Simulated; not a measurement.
TiCdO$_{3}$ (space group R-3)

```
CELL_PARAMETERS angstrom
      2.59070     1.49574     4.86991
     -2.59070     1.49574     4.86991
      0.00000    -2.99149     4.86991
ATOMIC_POSITIONS crystal
  Ti 0.85043 0.85043 0.85043
  Ti 0.14957 0.14957 0.14957
  Cd 0.63673 0.63673 0.63673
  Cd 0.36327 0.36327 0.36327
  O  0.80193 0.43820 0.03650
  O  0.19807 0.56180 0.96350
  O  0.03650 0.80193 0.43820
  O  0.96350 0.19807 0.56180
  O  0.43820 0.03650 0.80193
  O  0.56180 0.96350 0.19807
```

A phonon eigenvector at Γ is frozen into this cell: atom i moves by Q times the vector below, so Q is the largest atomic displacement, in Å. The cell is held. It is one choice among 2 degenerate patterns.

```tsv
atom	x	y	z
Ti1	0.143	0.263	0.000
Ti2	-0.143	-0.263	0.000
Cd3	-0.027	0.011	0.000
Cd4	0.027	-0.011	0.000
O5	0.067	-0.153	0.061
O6	-0.067	0.153	-0.061
O7	-0.616	0.404	0.604
O8	0.616	-0.404	-0.604
O9	0.208	0.717	-0.665
O10	-0.208	-0.717	0.665
```

The numbers are results of LDA (plane waves to 420 eV, PAW, scalar-relativistic), not measurements. k mesh 8×8×8 (Γ-centred), Fermi-Dirac smearing 0.05 eV. E stands for the smeared free energy. Left out: 6 of 13 points, with atoms too close for the PAW data. TiCdO3 is run without spin polarisation. TiCdO3 was relaxed with its symmetry unable to fall. ΔE is measured from the undisplaced structure.

```tsv
Q (Å)	ΔE (meV/cell)
-0.140	1006
-0.047	105
0.047	102
0.140	926
```

Problem. Which DFPT wavenumber at Γ belongs to this mode?
A) 464 cm⁻¹
B) 117 cm⁻¹
C) 603 cm⁻¹
D) 222 cm⁻¹

Solution. C, 603 cm⁻¹. The curvature of the scan gives 603 cm⁻¹

(For displaced atoms, the force is minus the slope of the energy, and its curvature is a force constant, which sets phonon frequencies.)
